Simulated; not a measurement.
Bi₂Te₂Se:
```cif
data_Bi6Se3Te6
_chemical_formula_sum 'Bi6 Te6 Se3'
_space_group_name_H-M_alt 'R-3m :H'
_space_group_IT_number 166
_space_group_name_Hall '-R 3 2"'
_cell_length_a 4.30894
_cell_length_b 4.30894
_cell_length_c 31.07058
_cell_angle_alpha 90.000
_cell_angle_beta 90.000
_cell_angle_gamma 120.000
loop_
_atom_site_label
_atom_site_type_symbol
_atom_site_symmetry_multiplicity
_atom_site_Wyckoff_symbol
_atom_site_fract_x
_atom_site_fract_y
_atom_site_fract_z
_atom_site_occupancy
Bi1 Bi 6 c 0.00000 0.00000 0.39290 1
Te1 Te 6 c 0.00000 0.00000 0.21736 1
Se1 Se 3 a 0.00000 0.00000 0.00000 1
```
(The calculation used a cell of 5 atoms; values per cell refer to that cell.)

Relaxed at zero pressure with r²SCAN+D4 in a plane-wave PAW code.

Task: The volume is lowered by 3 % and shape and atoms relax at that volume. What pressure results, and how do the axes share the change?

Result: 0.9 GPa; a -0.5 %, b -0.5 %, c -2.0 %; the energy rises by 3 meV/atom.

Task: The gap sampled on the k-mesh is 0.59 eV before. And after?

Result: 0.47 eV.

Task: Give the new structure.

Result: 
Space group R-3m, hexagonal axes (No. 166); a = b = 4.286 Å, c = 30.464 Å, α = β = 90.00°, γ = 120.00°

```json
[
 {"atom": "Bi", "site": "6c", "symmetry": "3m", "x": "0.0000", "y": "0.0000", "z": "0.3938"},
 {"atom": "Te", "site": "6c", "symmetry": "3m", "x": "0.0000", "y": "0.0000", "z": "0.2153"},
 {"atom": "Se", "site": "3a", "symmetry": "-3m", "x": "0.0000", "y": "0.0000", "z": "0.0000"}
]
```

The phase is kept; no other phase was compared at this pressure.

The workflow started from a Materials Project entry (that database holds measured and hypothetical structures alike); the Crystallography Open Database copy checked does not list it. Whether it is the stable phase at ambient conditions was not checked. The r²SCAN+D4 relaxation kept the symmetry of its start; whether a distortion lowers the energy is not shown. Spin–orbit coupling is left out wherever it is not named.

Potentials: the later of the program's two PAW sets.
